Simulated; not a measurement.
A run. Input:

Input:
```yaml
crystal:
  lattice:
    - [0.0, 3.3404421941, 3.3404421941]
    - [3.3404421941, 0.0, 3.3404421941]
    - [3.3404421941, 3.3404421941, 0.0]
  atoms:
    - { symbol: La, position: [0.5, 0.5, 0.5] }
    - { symbol: La, position: [0.75, 0.75, 0.75] }
kpoints:
  mp_grid: { grid: [11, 11, 11] }
basis: { xc_grid: 2 }
hamiltonian:
  xc: pbe
  pseudopotentials: { paw: { folder: ./paw }, kind: paw }
scf:
  occupations: { method: gaussian, width: 0.1 }
relax:
  f_tol: 0.01
  max_steps: 60
  cell: { stress_tol: 0.004 }
output: { eigenvalues: true }
```

Output (shortened):

```
Pseudopotential: La, paw, valence charge 11
Functional definition: PBE
Crystal: 2 atoms, lattice volume = 74.549 Å³
Basis set: ecut = 420 eV, 1459 PW (Γ), exchange–correlation on 64×64×64 points (8 copies of the dense FFT grid, shifted against one another)
Bands: 15, of which v1, the nominal top of the filled ones, is band 11 counted from 1 (10 counted from 0)
Symmetry: 48 space group operations
Space group: Fd-3m (ITA 227), of the structure as read, at distance tolerance 4.2e-5 Å
k-points: 56 of 1331
SCF iter   1: F=—  HF=-12498.960828 eV  |F-HF|=—  |Δ(HF+E_count)|=         —  Δρ=3.48e-2  dr2=1.03e0  ethr=3.10e-3  ⟨swp⟩=4.6  Hψ=4029  notcnv=0
preconditioner: auto → Kerker (q_TF=auto, 2.226 Å⁻¹)
SCF iter   2: F=—  HF=-12498.742078 eV  |F-HF|=—  |Δ(HF+E_count)|=   2.19e-1  Δρ=2.12e-2  dr2=4.37e-1  ethr=3.10e-3  ⟨swp⟩=2.0  Hψ=1491  notcnv=0
SCF iter   3: F=—  HF=-12498.591722 eV  |F-HF|=—  |Δ(HF+E_count)|=   1.50e-1  Δρ=3.38e-3  dr2=1.51e-2  ethr=1.98e-3  ⟨swp⟩=3.3  Hψ=1392  notcnv=0
SCF iter   4: F=—  HF=-12498.591555 eV  |F-HF|=—  |Δ(HF+E_count)|=   1.67e-4  Δρ=1.09e-3  dr2=1.27e-3  ethr=6.86e-5  ⟨swp⟩=2.8  Hψ=1741  notcnv=0
SCF iter   5: F=—  HF=-12498.591543 eV  |F-HF|=—  |Δ(HF+E_count)|=   1.20e-5  Δρ=3.62e-4  dr2=1.20e-4  ethr=5.77e-6  ⟨swp⟩=2.4  Hψ=1339  notcnv=0
SCF iter   6: F=—  HF=-12498.591617 eV  |F-HF|=—  |Δ(HF+E_count)|=   7.40e-5  Δρ=7.68e-5  dr2=4.44e-6  ethr=5.45e-7  ⟨swp⟩=2.6  Hψ=1230  notcnv=0
SCF iter   7: F=—  HF=-12498.591615 eV  |F-HF|=—  |Δ(HF+E_count)|=   1.69e-6  Δρ=2.35e-5  dr2=4.15e-7  ethr=2.02e-8  ⟨swp⟩=2.4  Hψ=1481  notcnv=0
SCF iter   8: F=-12498.591615 eV  HF=-12498.591615 eV  |F-HF|=7.30e-9  |Δ(HF+E_count)|=   2.20e-8  Δρ=3.00e-6  dr2=4.76e-9  ethr=4.55e-10  ⟨swp⟩=9.0  Hψ=5291  notcnv=0
SCF 1 converged in 8 iterations: F = -12498.591615 eV  dr2 = 4.76e-9
relax step   1: F+E_penalty+E_count = -12498.59161523 eV  Δ(F+E_penalty+E_count) = +0.000e0 eV  max|allowed force component| = 1.388e-17 eV/Å  Δτ_max = 0.0000 Å  P = -0.063 GPa  Ω = 74.549 Å³  (8 SCF iters, dr2 threshold 1.00e-7 eV, accepted)
Crystal: 2 atoms, lattice volume = 74.377 Å³
iter 1 solved again at ethr=9.62e-8 eV; its pass at ethr=3.10e-3 eV (dr2=2.12e-5 eV) is discarded
SCF iter   1: F=—  HF=-12498.591654 eV  |F-HF|=—  |Δ(HF+E_count)|=         —  Δρ=1.48e-4  dr2=2.08e-5  ethr=9.62e-8  ⟨swp⟩=2.1  Hψ=8110  notcnv=0
preconditioner: auto → Kerker (q_TF=auto, 2.227 Å⁻¹)
SCF iter   2: F=—  HF=-12498.591644 eV  |F-HF|=—  |Δ(HF+E_count)|=   1.04e-5  Δρ=9.14e-5  dr2=9.18e-6  ethr=9.47e-8  ⟨swp⟩=1.0  Hψ=840  notcnv=0
SCF iter   3: F=—  HF=-12498.591641 eV  |F-HF|=—  |Δ(HF+E_count)|=   2.49e-6  Δρ=1.65e-5  dr2=3.94e-7  ethr=4.17e-8  ⟨swp⟩=2.1  Hψ=1162  notcnv=0
SCF iter   4: F=—  HF=-12498.591641 eV  |F-HF|=—  |Δ(HF+E_count)|=   2.01e-8  Δρ=4.70e-6  dr2=1.60e-8  ethr=1.79e-9  ⟨swp⟩=2.9  Hψ=1426  notcnv=0
SCF iter   5: F=-12498.591641 eV  HF=-12498.591641 eV  |F-HF|=4.00e-11  |Δ(HF+E_count)|=   3.51e-9  Δρ=1.47e-6  dr2=2.28e-9  ethr=4.51e-11  ⟨swp⟩=7.1  Hψ=4693  notcnv=0
SCF 2 converged in 5 iterations: F = -12498.591641 eV  dr2 = 2.28e-9
relax step   2: F+E_penalty+E_count = -12498.59164146 eV  Δ(F+E_penalty+E_count) = -2.624e-5 eV  max|allowed force component| = 8.789e-17 eV/Å  Δτ_max = 0.0000 Å  P = +0.039 GPa  Ω = 74.377 Å³  energy of the carried Pulay correction = +1.325e-5 eV  (5 SCF …
Crystal: 2 atoms, lattice volume = 74.443 Å³
iter 1 solved again at ethr=1.40e-8 eV; its pass at ethr=3.10e-3 eV (dr2=3.08e-6 eV) is discarded
SCF iter   1: F=—  HF=-12498.591652 eV  |F-HF|=—  |Δ(HF+E_count)|=         —  Δρ=5.73e-5  dr2=3.05e-6  ethr=1.40e-8  ⟨swp⟩=2.4  Hψ=8104  notcnv=0
preconditioner: auto → Kerker (q_TF=auto, 2.227 Å⁻¹)
SCF iter   2: F=—  HF=-12498.591645 eV  |F-HF|=—  |Δ(HF+E_count)|=   6.80e-6  Δρ=3.50e-5  dr2=1.32e-6  ethr=1.39e-8  ⟨swp⟩=1.0  Hψ=840  notcnv=0
SCF iter   3: F=—  HF=-12498.591644 eV  |F-HF|=—  |Δ(HF+E_count)|=   3.65e-7  Δρ=6.19e-6  dr2=5.91e-8  ethr=5.99e-9  ⟨swp⟩=2.1  Hψ=1176  notcnv=0
SCF iter   4: F=-12498.591644 eV  HF=-12498.591644 eV  |F-HF|=4.93e-10  |Δ(HF+E_count)|=   4.32e-9  Δρ=1.63e-6  dr2=1.85e-9  ethr=1.73e-11  ⟨swp⟩=4.2  Hψ=4220  notcnv=0
SCF 3 converged in 4 iterations: F = -12498.591644 eV  dr2 = 1.85e-9
relax step   3: F+E_penalty+E_count = -12498.59164436 eV  Δ(F+E_penalty+E_count) = -2.894e-6 eV  max|allowed force component| = 8.327e-17 eV/Å  Δτ_max = 0.0000 Å  P =  0.000 GPa  Ω = 74.443 Å³  energy of the carried Pulay correction = +8.188e-6 eV  (4 SCF …
Crystal: 2 atoms, lattice volume = 74.443 Å³
iter 1 solved again at ethr=4.80e-8 eV; its pass at ethr=3.10e-3 eV (dr2=1.06e-5 eV) is discarded
SCF iter   1: F=—  HF=-12498.591642 eV  |F-HF|=—  |Δ(HF+E_count)|=         —  Δρ=1.92e-6  dr2=2.10e-9  ethr=4.80e-8  ⟨swp⟩=5.1  Hψ=7893  notcnv=0
preconditioner: auto → Kerker (q_TF=auto, 2.227 Å⁻¹)
SCF iter   2: F=—  HF=-12498.591636 eV  |F-HF|=—  |Δ(HF+E_count)|=   6.22e-6  Δρ=1.19e-6  dr2=8.99e-10  ethr=9.56e-12  ⟨swp⟩=3.3  Hψ=2052  notcnv=0
SCF iter   3: F=—  HF=-12498.591636 eV  |F-HF|=—  |Δ(HF+E_count)|=  4.80e-10  Δρ=3.22e-7  dr2=1.14e-10  ethr=4.09e-12  ⟨swp⟩=3.0  Hψ=1498  notcnv=0
SCF iter   4: F=—  HF=-12498.591636 eV  |F-HF|=—  |Δ(HF+E_count)|=  2.73e-11  Δρ=1.42e-7  dr2=2.85e-11  ethr=5.18e-13 (applied; sched 1.00e-12)  ⟨swp⟩=1.1  Hψ=869  notcnv=0
SCF iter   5: F=—  HF=-12498.591636 eV  |F-HF|=—  |Δ(HF+E_count)|=  5.46e-12  Δρ=2.12e-8  dr2=2.51e-13  ethr=1.30e-13 (applied; sched 1.00e-12)  ⟨swp⟩=2.0  Hψ=1004  notcnv=0
SCF iter   6: F=-12498.591636 eV  HF=-12498.591636 eV  |F-HF|=1.82e-12  |Δ(HF+E_count)|=  5.46e-12  Δρ=5.08e-9  dr2=1.23e-14  ethr=1.00e-12  ⟨swp⟩=5.7  Hψ=3663  notcnv=0
SCF 4 converged in 6 iterations: F = -12498.591636 eV  dr2 = 1.23e-14
relax step   4: F+E_penalty+E_count = -12498.59163600 eV  Δ(F+E_penalty+E_count) = +8.357e-6 eV  max|allowed force component| = 9.252e-17 eV/Å  Δτ_max = 0.0000 Å  P =  0.000 GPa  Ω = 74.443 Å³  stress off target by 1.12e-4 GPa  SCF on the basis re-selected at …
basis re-selected at this cell: Δ(F+E_penalty+E_count) = +8.357e-6 eV, ΔP = +0.000 GPa vs the last step
the relaxation is at rest under the 48 symmetry operations that the run kept from its start: a minimum is not shown …
SCF converged after 6 iterations
Stability not checked: this state was not tested for a lower state beside it, because too few of the mixer's solves of this state at the end of the SCF gave a …
Free energy (F): -12498.591636 eV
Harris-Foulkes:  -12498.591636 eV  (|F-HF|=1.82e-12)
Internal energy: -12498.583884 eV  (E = F + TS)
E sigma→0 (E₀):  -12498.587760 eV
Entropy (-TS):   -0.007752 eV (-3.876 meV/atom)
Fermi energy:    10.521844 eV
--- Per-component energies (eV) ---
  E_band       = -105.484851
  E_kinetic    = 385.318871
  E_local      = -835.372058  (includes V_loc(G=0)·N_el)
  E_nonlocal   = 174.607289
  E_hartree    = 304.482493
  E_xc         = -288.286743
  E_vxc        = -293.961689  (∫ρ·V_xc dr)
  E_paw        = -10833.803424  (= ΣΔE_a)
  E_vpaw       = -145.042247  (= ΣTr[D̂ρ^β])
  E_aug_tail   = -0.000001  (compensation charges beyond the density's cutoff)
  E_ewald      = -1405.530311
  E_smearing   = -0.007752  (= −TS)
  E_closure    = 0.000000  (closes the sum)
  Σ components = -12498.591636   (vs F -12498.591636, Δ=0.00e0)
  [band-id]    e_kinetic+e_local+e_nonlocal+2·e_hartree+e_vxc+e_vpaw+e_augmentation_tail = -105.484849   (vs E_band -105.484851, Δ=1.96e-6)
--- Forces (eV/Å), atoms counted from 1 ---
  atom   1  La     0.00000000     0.00000000     0.00000000
  atom   2  La     0.00000000     0.00000000     0.00000000
  max |Σ_I F_I| component: 2.78e-17 eV/Å
--- Stress (GPa, compression-positive) ---
       -0.000112       0.000000       0.000000
        0.000000      -0.000112       0.000000
        0.000000       0.000000      -0.000112
  P = ⅓ Tr σ = -0.0001 GPa (-0.001 kbar)
--- Band table (eV; the first three rows and the last of 56) ---
  k-point 0: bands = ["-23.0251", "-21.3263", "-7.2150", "-7.2150", "-7.2150", "-5.0953", "-5.0953", "-5.0953", "8.1617", "9.7918", "9.7918", "11.4165", "11.4165", "11.4165", "12.0586"]
  k-point 1: bands = ["-23.0026", "-21.3562", "-7.2407", "-7.2407", "-7.2154", "-5.0773", "-5.0597", "-5.0597", "8.3023", "9.7133", "9.7133", "11.3820", "11.5831", "11.5831", "12.0008"]
  k-point 2: bands = ["-22.9380", "-21.4405", "-7.3060", "-7.3060", "-7.2194", "-5.0234", "-4.9679", "-4.9679", "8.6768", "9.5895", "9.5895", "11.3257", "11.6688", "11.9004", "11.9004"]
  k-point 55: bands = ["-22.3140", "-22.1576", "-7.8300", "-7.7562", "-6.2112", "-5.8689", "-4.3303", "-4.2558", "8.5926", "8.7926", "10.3631", "10.8285", "11.5948", "11.7124", "11.7502"]
--- Relaxed structure (3 steps of the walk, 3 accepted, 1 SCFs on fresh bases) ---
  F+E_penalty+E_count = -12498.59163600 eV   max|allowed force component| = 9.252e-17 eV/Å   (the final SCF, on the basis selected at the relaxed cell)
  cell:  # Å, volume = 74.4428 Å³
    - [0.0, 3.3388557182303855, 3.3388557182303855]
    - [3.3388557182303855, 0.0, 3.3388557182303855]
    - [3.3388557182303855, 3.3388557182303855, 0.0]
  atoms:
    - { symbol: La, position: [0.5, 0.5, 0.5] }
    - { symbol: La, position: [0.7500000000000001, 0.7500000000000001, 0.7500000000000001] }
```

Cost: about 16 core-seconds (a rough figure) on shared cores.

The start of the workflow was typed in or built on a structure type; neither database checked (COD, Materials Project) lists it. It is not the phase usual at ambient conditions (space group No. 194). The cell was relaxed with PBE under the symmetry of its start; its stability against distortions is not shown here. Spin–orbit coupling is left out wherever it is not named.

Potentials: the earlier of the program's two PAW sets.

The program is a plane-wave DFT code.
